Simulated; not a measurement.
A distorted cell of hypothetical YbSi₂ (fluorite):

```
YbSi2
1.0
    0.00000     3.22867     3.09952
    3.22867     0.00000     3.09952
    3.22867     3.22867     0.00000
Yb Si
1 2
Direct
  0.00000   0.00000   0.00000
  0.25000   0.25000   0.25000
  0.75000   0.75000   0.75000
```

Level of theory: PBE (plane waves to 420 eV, PAW, scalar-relativistic). k mesh 13×13×13 (Γ-centred), Fermi-Dirac smearing 0.05 eV. E stands for the smeared free energy. Compression counts positive. With partly filled bands, the response to shear is sensitive to the k mesh, so small differences along c/a are uncertain. The PAW data are the program's earlier set. YbSi2 is run without spin polarisation. YbSi2 was placed on the fluorite prototype; in this space group it isn't among the measured cells at hand, so it is a hypothetical phase, unless it forms under other conditions. YbSi2 was relaxed with its symmetry unable to fall, and the cubic cell isn't a minimum in this calculation: at fixed volume, stretching or squeezing it by 8% in c/a lowers the energy. The f-shell state is unchecked: a lower one may exist.

Q: Give the stress tensor in GPa and the pressure.

A: 
```
    2.4      0.0      0.0
    0.0      2.4      0.0
    0.0      0.0      1.9
```
The pressure, a third of the trace, is 2.3 GPa.

Q: It is the relaxed cell deformed to V/V₀ = 0.960, (c/a)/(c/a)₀ = 0.960, c along z, fractional positions held. What is its energy relative to the relaxed cell?

A: 5 meV/atom.

(Under strain, the slope of the energy per volume gives the stress and its curvature an elastic modulus.)
